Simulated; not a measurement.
**From formation energies to a reaction energy: Si2B2C**

Level of theory: DFT PBE, scalar-relativistic, plane waves, PAW. Settings: cutoff 420 eV, Γ-centred meshes spaced at most about 0.3 Å⁻¹, and about 0.25 Å⁻¹ or finer for metals (2π included), Gaussian smearing. No spin polarisation.

The zero of energy is the elements' standard structures at the same level; no fitted shifts are applied.

These are static total energies at zero pressure. The reference form of C is held partly by dispersion forces, which this level lacks.

A trial structure of Si2B2C (reached from: Ho2TeO2 type (P6_3/mmc); relaxed: space group P6_3/mmc (No. 194), a = 2.948 Å, c = 11.600 Å) has a formation energy of 0.470 eV/atom. It holds Si–Si pairs (shortest 2.38 Å) and B–B nets (shortest 1.79 Å). At its composition the lowest mixture among the elements and 6 reference phases computed alike (others may be missing) consists of these:

```
       phase             source  ΔE_f (eV/atom)
  Si (solid)            element          -0.001
 SiB3 (Imma)  Materials Project          -0.040
SiC (P6_3mc)  Materials Project          -0.204
```

The lowest database cell of Si (-0.001) lies slightly below the reference, hence the non-zero entry.

Q: Write the balanced decomposition and find its energy per atom, per formula unit and per mole of formula units.

A: Balancing Si, B and C gives 3 Si2B2C → Si + 2 SiB3 + 3 SiC. The left side holds 15 atoms, and the products take 1/15 (Si), 8/15 (SiB3) and 6/15 (SiC) of them. The mixture therefore lies at 1/15 × (-0.001) + 8/15 × (-0.040) + 6/15 × (-0.204) = -0.103 eV/atom. The reaction energy is -0.103 − (0.470) = -0.573 eV/atom. Times 5 atoms that is -2.865 eV per Si2B2C, and times 96.485 it is -276 kJ per mole of Si2B2C. Decomposition is downhill, so the trial structure is unstable against this mixture.
